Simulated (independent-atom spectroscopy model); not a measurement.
X-ray reflectivity of Pt / GaAs

Model calculation of the specular X-ray reflectivity by Parratt recursion with Névot-Croce roughness and Henke factors; no beam divergence or background; θ is the grazing angle of incidence, not 2θ. Photon energy 17479.3 eV; layers from the top.

```tsv
layer	density (g/cm³)	thickness (nm)	roughness of its top (nm)
Pt	18.28	16.4	0.45
GaAs	5.32	substrate	0.29
```

```csv
θ (°),log₁₀ R
0.08,-0.03
0.11,-0.05
0.14,-0.06
0.17,-0.09
0.2,-0.12
0.23,-0.20
0.26,-0.48
0.29,-1.06
0.32,-1.08
0.35,-1.91
0.38,-1.63
0.41,-1.67
0.44,-2.48
0.47,-2.33
0.5,-2.07
0.53,-2.48
0.56,-3.42
0.59,-2.61
0.62,-2.57
0.65,-3.19
0.68,-3.71
0.71,-2.97
0.74,-3.02
0.77,-3.80
0.8,-3.98
0.83,-3.33
0.86,-3.43
0.89,-4.32
0.92,-4.31
0.95,-3.69
0.98,-3.80
1.01,-4.73
1.04,-4.65
1.07,-4.03
1.1,-4.14
1.13,-5.03
1.16,-5.00
1.19,-4.38
1.22,-4.47
1.25,-5.25
```

The reflectivity stays below one half from 0.26° on. Away from its ends the grid shows 8 minima deeper than 0.02 in log₁₀ R, and log₁₀ R is -5.3 at 1.25°.
